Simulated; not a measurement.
A generated cell, not matched to a known phase here, of MgSe: P6₃mc (No. 186), hP4, wurtzite type; a = b = 4.2222 Å, c = 6.8129 Å, α = β = 90.00°, γ = 120.00°; Mg 2b (0.667, 0.333, 0.498); Se 2b (0.667, 0.333, 0.120). The numbers are results of r2SCAN (plane waves to 500 eV, PAW, scalar-relativistic), not measurements. Element references, the lowest calculated here: Se (P3₁21), Mg (P6₃/mmc).

Total energies (eV/atom, σ → 0; comparable only within this code, potentials and settings):

```csv
phase,E (eV/atom)
MgSe (P6₃mc),-3703.739
Se (P3₁21),-5478.127
Mg (P6₃/mmc),-1926.407
```

Task: What is the formation energy of this P6₃mc form of MgSe from the elements?

Result: E_f = -3703.739 − [1 × (-1926.407) + 1 × (-5478.127)] / 2 = -1.47 eV/atom (-2.9 eV per formula unit).

A lower structure of this composition may exist. Known forms of MgSe include space group No. 225.

Static energies, no anion corrections, no zero-point energy. Values are rounded to 0.01 eV/atom. Not shown to be the ambient phase of their composition (a lower form may be missing, and a cell relaxed within its start's symmetry can be a saddle point): MgSe (P6₃mc). The compounds carry no spin polarisation.
